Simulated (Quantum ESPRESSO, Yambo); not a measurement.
A free-standing MoSe2/WSe2 heterobilayer (symmetry P3m1, slab cell 29.2 Å high): one geometry, one set of PBE (stringent potentials; Quantum ESPRESSO, PseudoDojo norm-conserving, 104 Ry, without SOC) orbitals, self-energies from Yambo (6×6×1 Γ-centred k mesh, bands 39 to 226 and a 6 Ry block in the screening, 226 bands in G with the Bruneval-Gonze terminator, plasmon pole fitted at 27.2 eV, slab-truncated Coulomb interaction, stochastic integration of W near q = 0).

```csv
level,"gap Γ → (0.167, 0.167) (eV)",direct gap at K (eV)
PBE (Quantum ESPRESSO),1.17,1.37
exchange only (Hartree-Fock self-energy on PBE orbitals),5.67,5.86
"G0W0@PBE, plasmon pole",[?],[?]
```

Q: Fill in the missing entries.

A: 
- G0W0@PBE, plasmon pole, gap Γ → (0.167, 0.167) (eV): 1.52
- G0W0@PBE, plasmon pole, direct gap at K (eV): 1.83

Bare exchange has no screening and gives the widest gap. All rows use the PBE edge points; in the exchange only run other k points give a smaller gap, 5.47 eV.

Convergence of the G0W0 settings was not tested.

Geometry relaxed with PBE+D3(BJ); primitive cell a = 3.2827 Å, b = 3.2827 Å, c = 29.2000 Å, α = 90.00°, β = 90.00°, γ = 120.00°.
